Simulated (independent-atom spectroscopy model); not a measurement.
Simulated: angle-resolved photoelectron peak ratio of a uniform film on a substrate, with effective attenuation lengths from TPP-2M inelastic mean free paths (nominal band gaps) corrected for elastic scattering by the single-scattering albedo, Dirac-Hartree-Slater cross sections, magic-angle geometry in the dipole approximation. Angles are from the surface normal. Film Ir (20.71 g/cm³) on Al₂O₃ (3.95 g/cm³), photon energy 1486.7 eV, peaks Ir 4d5/2 (film) and O 1s (substrate).

Attenuation lengths: 1.06 nm for the film peak in the film, 0.894 nm for the substrate peak in the film and 2.06 nm in the substrate.

Q: The model is R = R∞·[1 − exp(−d/(L_f cos θ))]/exp(−d/(L_s cos θ)), with L_f and L_s the lengths of the film and substrate peaks in the film, and R∞ = 1.776 the ratio of the two bulk signals. How thick is the film?

```csv
emission angle (°),film/substrate ratio
0,3.93
10,4.04
20,4.41
30,5.15
40,6.58
45,7.80
50,9.66
55,12.7
```

A: d = 1.1 nm. At normal emission 1 − exp(−d/L_f) = 0.647 and exp(−d/L_s) = 0.292, which gives R ≈ 3.93.
